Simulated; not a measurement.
Values for one crystal, relaxed and computed with plane-wave PAW PBEsol; other levels are named.

```yaml
volume_per_atom: 15.95 Å³
electronic_character: metallic (no gap)
Young's modulus: 130 GPa
Pressure derivative B′: 3.6
Density of states at the Fermi level: 0.97 states/eV per atom (mean over ±0.08 eV)
Formation energy from the elements (no fitted shifts): 0.62 eV/atom
Poisson's ratio: 0.36
```

### Question
Pick the material that matches.
(A) ZrC, Pm-3m (Zr on 3c, C on 3d)
(B) TiC2, P-3m1 (Ti on 1a, C on 2d)
(C) Ti3AlC2, P6_3/mmc (Ti on 4f, Ti on 2a, Al on 2b, C on 4f)
(D) OsC, P-6m2 (Os on 1a, C on 1f)

### Answer
A, ZrC, Pm-3m (Zr on 3c, C on 3d)

The start of the workflow was typed in or built on a structure type; neither database checked (COD, Materials Project) lists it. It is not the phase usual at ambient conditions (space group No. 225). The PBEsol relaxation kept the symmetry of its start. At this level the phase is dynamically unstable (imaginary phonons). No spin polarisation was allowed. Its formation energy is positive at this level, so the cell may be metastable or incomplete. The references are the lowest solids computed at this level, not always the standard phases. Scalar-relativistic: spin–orbit coupling is off unless named, which matters more the heavier the elements.

Potentials: the earlier of the program's two PAW sets. The files were generated under PBE; for other functionals the program regenerates the frozen cores, and for LDA and PBEsol the local potential too.
